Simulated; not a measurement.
Pt:
```
CELL_PARAMETERS angstrom
      4.03899     0.00000     0.00000
     -2.01950     3.49787     0.00000
      0.00000     0.00000    28.00000
ATOMIC_POSITIONS crystal
  Pt 0.33333 0.66667 0.48769
  Pt 0.66667 0.33333 0.51231
```
The run is spin-polarised; directions of the spins, atom by atom: ↑ ↑.
The layer is periodic in x and y and isolated along z.

Relaxed with r²SCAN+D4. Special points in fractions of this cell's reciprocal vectors: Γ (0.000, 0.000, 0.000); M (0.500, 0.000, 0.000); K (0.333, 0.333, 0.000).

**Question.** List the band energies nearest the Fermi level at these points for the unnamed program at the r²SCAN+D4 level (PAW).

**Answer.** In eV from the Fermi level; about four levels below and three above (degenerate sets whole), none deeper than 8.9 eV; … stands for higher levels left out; points with the same levels are listed once.

| k | below | above |
|---|---|---|
| Γ ↑ | -1.82 -1.82 -0.89 -0.89 | 1.16 … |
| M ↑ | -1.62 -1.54 -0.70 -0.13 | 0.70 … |
| K ↑ | -3.68 -3.68 -2.28 -1.40 -1.40 | 0.04 0.49 0.49 |
| Γ ↓ | -0.89 -0.89 -0.05 -0.05 | 1.43 … |
| M ↓ | -2.98 -1.31 -1.15 -1.07 | 0.33 0.50 1.60 |
| K ↓ | -3.16 -3.15 -3.15 -1.74 -0.93 -0.93 | 1.09 1.20 1.20 |

Space group P-3m1 (buckled honeycomb). The layer was typed in or built on a layer type; whether it exists free-standing was not checked. Symmetry was held in the r²SCAN+D4 relaxation; whether a distortion lowers the energy is not shown. Magnetic state: ferromagnetic, the lowest of the orders tried, not a proven ground state; two antiparallel starts lost all or most of their moments and ended higher in energy. Other orbital occupations within this spin state were not tried. The pairwise dispersion correction was not fitted to metals. Scalar-relativistic: spin–orbit coupling is off unless named, which matters more the heavier the elements.

Potentials: the later of the program's two PAW sets.
